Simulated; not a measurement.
BP and its competing phases

Method: DFT PBE, scalar-relativistic, plane waves, PAW. All cells share a 420 eV cutoff and Γ-centred k meshes spaced at most about 0.3 Å⁻¹ (about 0.25 or finer for metals, 2π included). No spin polarisation.

Energies over the elements count from the elements' standard structures at the same level, with no fitted energy shifts. The references include black phosphorus.

Temperature and zero-point effects are left out. The reference form of P is held partly by dispersion forces, which this level lacks.

The competitors are the elements and 2 reference phases of this chemical system (from databases or known types: B6P, BP), relaxed at the same level; other known phases may be missing.

The candidate was reached from: 4-connected net, two elements alternating.

```cif
data_structure
_symmetry_space_group_name_H-M 'P4_2/mbc'
_symmetry_Int_Tables_number 135
_cell_length_a 7.6432
_cell_length_b 7.6432
_cell_length_c 3.8271
_cell_angle_alpha 90.000
_cell_angle_beta 90.000
_cell_angle_gamma 90.000
_cell_volume 223.57
loop_
_atom_site_label
_atom_site_type_symbol
_atom_site_symmetry_multiplicity
_atom_site_Wyckoff_symbol
_atom_site_fract_x
_atom_site_fract_y
_atom_site_fract_z
_atom_site_occupancy
B1 B 8 h 0.68205 0.63603 0.00000 1
P1 P 8 h 0.11813 0.80224 0.50000 1
```

Problem. Where does it stand against these competitors?

Solution. Not the lowest form: another structure of the same formula lies lower. Its formation energy is 0.710 eV/atom. The lowest competing phase at this composition is this:

```tsv
phase	space group	source	share of atoms	ΔE_f (eV/atom)
BP	F-43m (No. 216)	Materials Project	1.0000	-0.429
```

The candidate lies 1.14 eV/atom above this phase. The candidate matches no cell in the subsets of the Crystallography Open Database and the Materials Project at hand. A phase this far over the hull is unlikely to be made.
